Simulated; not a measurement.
**K₂BiSbO₆: settings compared**

Launch command:

```bash
dft run input.yaml --threads 1 --pin off --max-ram 2560MiB --backend cpu --events-out ev --progress --plain --runs-dir out
```

input.yaml:

```yaml
crystal:
  lattice:
    - [-4.346909, 4.346929, 0.0]
    - [4.346909, 0.0, 4.346929]
    - [4.346909, 4.346929, 0.0]
  atoms:
    - { symbol: K, position: [0.25, 0.5, 0.25] }
    - { symbol: K, position: [0.75, 0.5, 0.75] }
    - { symbol: Bi, position: [0.0, 0.0, 0.0] }
    - { symbol: Sb, position: [0.5, 0.0, 0.5] }
    - { symbol: O, position: [0.73129, 0.0, 0.26871] }
    - { symbol: O, position: [0.26871, 0.0, 0.26871] }
    - { symbol: O, position: [0.26871, 0.0, 0.73129] }
    - { symbol: O, position: [0.73129, 0.0, 0.73129] }
    - { symbol: O, position: [0.26871, 0.53742, 0.73129] }
    - { symbol: O, position: [0.73129, 0.46258, 0.26871] }
  symmetry: { tolerance: 0.0003 }
kpoints:
  mp_grid: { grid: [4, 4, 4], shift: [0, 0, 0] }
magnetization:
  spin_polarized: false
scf:
  occupations: { method: fermi_dirac }
hamiltonian:
  pseudopotentials: { kind: paw }
  xc: r2scan
basis:
  ecutwfc: 500
output:
  forces: true
  stress: true
  eigenvalues: true
  write_density: true
  write_potential: true
  elf: true
  volumetric_format: npy
```

Origin of the cell: a known structure type with other elements, at an estimated volume, so it need not be a known compound.

The smearing width isn't typed, so it takes its default of 0.1 eV.

Output of this run (shortened):

```
Warning: crystal.lattice misses the space group found at crystal.symmetry.tolerance 3.0e-4 in a digit that the deck types, which is why this is a warning: making the lattice exact moves one o […]
Pseudopotentials: kind: paw
Pseudopotential: K, paw, valence charge 9, recommended cutoff 500 eV (meta_gga), K.paw
Pseudopotential: Bi, paw, valence charge 15, recommended cutoff 500 eV (meta_gga), Bi.paw
Pseudopotential: Sb, paw, valence charge 15, recommended cutoff 500 eV (meta_gga), Sb.paw
Pseudopotential: O, paw, valence charge 6, recommended cutoff 500 eV (meta_gga), O.paw
Functional definition: r2SCAN
  exchange = r2scan_x(k0 = k0, k1 = k1, a1 = a1)
  correlation = r2scan_c
Crystal: 10 atoms, lattice volume = 164.277 Å³
Basis set: ecut = 500 eV, 4279 PW (Γ), exchange–correlation on 180×180×180 points (64 copies of the dense FFT grid, shifted against one another)
[… 16 lines left out …]
Initial density: superposition of atomic densities (neutral atoms: chi_scale 0, normalization atom), corrected by the library's trained network
Functional: x = r2scan, c = r2scan; τ floored in thin density (d = 2e-4 eV/Å³)
SCF iter   1: F=—  HF=-25403.978021 eV  Δρ=1.16e-2  dr2=1.58e-1  dr2_τ=2.59e-1  defer=18
SCF iter   2: F=—  HF=-25404.073963 eV  Δρ=2.93e-3  dr2=1.31e-2  dr2_τ=1.68e-3  defer=34
SCF iter   3: F=—  HF=-25404.072760 eV  Δρ=1.20e-3  dr2=1.75e-3  dr2_τ=4.42e-4  defer=34
SCF iter   4: F=—  HF=-25404.072317 eV  Δρ=1.76e-4  dr2=4.70e-5  dr2_τ=1.05e-5  defer=34
SCF iter   5: F=—  HF=-25404.072266 eV  Δρ=3.72e-5  dr2=1.35e-6  dr2_τ=2.67e-7  defer=34
SCF iter   6: F=-25404.072266 eV  HF=-25404.072266 eV  Δρ=7.41e-6  dr2=4.88e-8  dr2_τ=1.29e-8
SCF 1 converged in 6 iterations: F = -25404.072266 eV  dr2 = 4.88e-8
SCF converged after 6 iterations
Free energy (F): -25404.072266 eV
Harris-Foulkes:  -25404.072266 eV  (|F-HF|=3.00e-8)
Internal energy: -25403.840863 eV  (E = F + TS)
E sigma→0 (E₀):  -25403.956565 eV
Entropy (-TS):   -0.231404 eV (-23.140 meV/atom)
Fermi energy:    5.217681 eV
--- Per-component energies (eV) ---
  E_band       = -628.908090
  E_kinetic    = 2055.875035
  E_local      = -6629.197476  (includes V_loc(G=0)·N_el)
  E_nonlocal   = 1249.840622
  E_hartree    = 2480.747935
  E_xc         = -969.461111
  E_vxc        = -1257.108624  (∫ρ·V_xc dr)
  E_paw        = -17835.536981  (= ΣΔE_a)
  E_vpaw       = -1090.979153  (= ΣTr[D̂ρ^β])
  E_aug_tail   = 0.005487  (compensation charges beyond the density's cutoff)
  E_vtau       = 81.166089  (kinetic-family band-sum trace: ∫τ·v_τ [+ j·A + Jᵃ·Aᵃ] dr)
  E_ewald      = -5756.911944
  E_core_change = 0.797568  (= ΣΔE_core)
  E_smearing   = -0.231404  (= −TS)
  Σ components = -25404.072266   (vs F -25404.072266, Δ=0.00e0)
--- Forces (eV/Å), atoms counted from 1 ---
  atom   1  K      0.000000    -0.000000     0.000000
[… 4 lines left out …]
  atom   6  O      0.000000    -0.615479     0.000000
  atom   7  O      0.615479    -0.000000    -0.000000
  atom   8  O     -0.000000     0.615479    -0.000000
  atom   9  O      0.000000    -0.000000    -0.615479
  atom  10  O     -0.000000     0.000000     0.615479
  max |Σ_I F_I| component: 5.55e-16 eV/Å
--- Stress (GPa, compression-positive) ---
      -10.053430       0.000000       0.000000
        0.000000     -10.053430      -0.000000
        0.000000      -0.000000     -10.053430
  P = ⅓ Tr σ = -10.0534 GPa (-100.534 kbar)
```

The same input was run again with these changes:

1. `basis.xc_grid` default → 1; `kpoints.mp_grid.grid` [4, 4, 4] → [3, 3, 3]; `scf.n_extra_bands` default → 2
2. `kpoints.mp_grid.grid` [4, 4, 4] → [3, 3, 3]; `magnetization` { spin_polarized: false } → { spin_polarized: true } (starts: flip); typed moments: none
3. `scf.eigensolver.kind` default → davidson; `basis.precision` default → f64
4. `magnetization` { spin_polarized: false } → { spin_polarized: true, spin_orbit: true }; `hamiltonian.pseudopotentials` { kind: paw } → { kind: nc }; `scf.max_iter` default → 50; typed moments: none

```tsv
run	end	SCF iterations	P (GPa)	max force component (eV/Å)	gap on mesh (eV)	moment (μB)	ΔE(σ→0) (meV/atom)
base	converged	6	-10.05	0.615	none	–	0
1	converged	6	-10.35	0.683	none	–	-2.29
2	converged	14	-9.84	0.583	none	1.06	-4.83
3	converged	6	-10.05	0.615	none	–	0.00
4	input refused	0	–	–	–	–	–
```

Energies are compared only where functional, datasets, charge and starting cell are the same.


Caveats of the base run: no spin, though holes on the anions or broken bonds may carry moments; no spin-orbit coupling, though heavy elements are present; the k mesh is coarse if the cell is a metal.

Run 2: one start, so the magnetic state may not be the lowest; spin is on but no moment was typed.

The base run ran for 14 s on 1 thread of Arm Neoverse V2 (shared host), peak memory 0.84 GiB, from the program's own first density.
